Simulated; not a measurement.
InP:
```yaml
crystal:
  lattice:
    - [0.00000, 2.93934, 2.93934]
    - [2.93934, 0.00000, 2.93934]
    - [2.93934, 2.93934, 0.00000]
  atoms:
    - { symbol: In, position: [0.00000, 0.00000, 0.00000] }
    - { symbol: P, position: [0.75000, 0.75000, 0.75000] }
```

Relaxed with PBEsol. Special points in fractions of this cell's reciprocal vectors: Γ (0.000, 0.000, 0.000); X (0.500, 0.000, 0.500); U (0.625, 0.250, 0.625); K (0.375, 0.375, 0.750); L (0.500, 0.500, 0.500); W (0.500, 0.250, 0.750).

Task: List the band energies nearest the valence-band maximum at these points for DFT-PBEsol with PAW potentials.

Result: In eV from the valence-band maximum; about four levels below and three above (degenerate sets whole), none deeper than 8.9 eV; points with the same levels are listed once.

| k | below | above |
|---|---|---|
| Γ | 0.00 0.00 0.00 | 0.56 4.01 4.01 4.01 |
| X | -5.77 -2.32 -2.32 | 1.65 2.17 9.03 |
| U | -5.63 -3.32 -1.94 | 2.25 4.30 7.39 |
| L | -5.75 -0.97 -0.97 | 1.38 4.73 4.73 |
| W | -5.62 -2.96 -2.92 | 4.19 4.30 5.45 |

Space group F-43m (zinc blende). The PBEsol relaxation kept the symmetry of its start. Spin–orbit coupling is left out wherever it is not named.

Potentials: the earlier of the program's two PAW sets. The files were generated under PBE; for other functionals the program regenerates the frozen cores, and for LDA and PBEsol the local potential too.
